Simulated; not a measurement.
Crystals of one structure type (hcp (Mg type)), relaxed and computed with an electronic-structure code at the LDA level (PAW).

```
crystal  a (Å)  V (Å³/atom)
-------  -----  -----------
Li         ___          ___
Be       2.226         7.54
Sc       3.230        22.51
Zr       3.143        21.79
Ru       2.675        13.09
Lu       3.382        25.95
Hf       3.121        20.83
Tl       3.389        27.25
```

Question: What belongs in the gaps?

Answer: 
- Li, a (Å): 2.991
- Li, V (Å³/atom): 18.96

Not the usual ambient phase: Li, hcp (Mg type). All cells were relaxed under the symmetry of their starts (and spin orders); stability against distortions was not tested throughout. Rows with no word on spin ran without spin polarisation. Spin–orbit coupling is left out wherever it is not named.

Potentials: the earlier of the program's two PAW sets. The files were generated under PBE; for other functionals the program regenerates the frozen cores, and for LDA and PBEsol the local potential too.
